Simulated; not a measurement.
Ge (diamond, Fd-3m) at seven volumes, the unnamed program at the PBE+D3(BJ) level (PAW), scaled uniformly. One row is withheld.

```tsv
V (Å³/atom)	P (GPa)
21.068	?
21.762	4.58
22.457	2.07
23.152	0.00
23.846	-1.73
24.541	-3.13
25.235	-4.20
```

Task: Fit the shown pressures and predict the withheld one.

Result: P = (3/2)B₀(x^(7/2) − x^(5/2))[1 + (3/4)(B′ − 4)(x − 1)] with x = (V₀/V)^(2/3). Least squares on the six rows gives V₀ = 23.145 Å³/atom, B₀ = 62.5 GPa, B′ = 5.71. At V = 21.068, x = 1.0647 and P = 7.68 GPa. The run itself gave 7.58 GPa.

The PBE+D3(BJ) relaxation kept the symmetry of its start. The volume moved by -23 % from the start of the relaxation.

Potentials: the earlier of the program's two PAW sets.
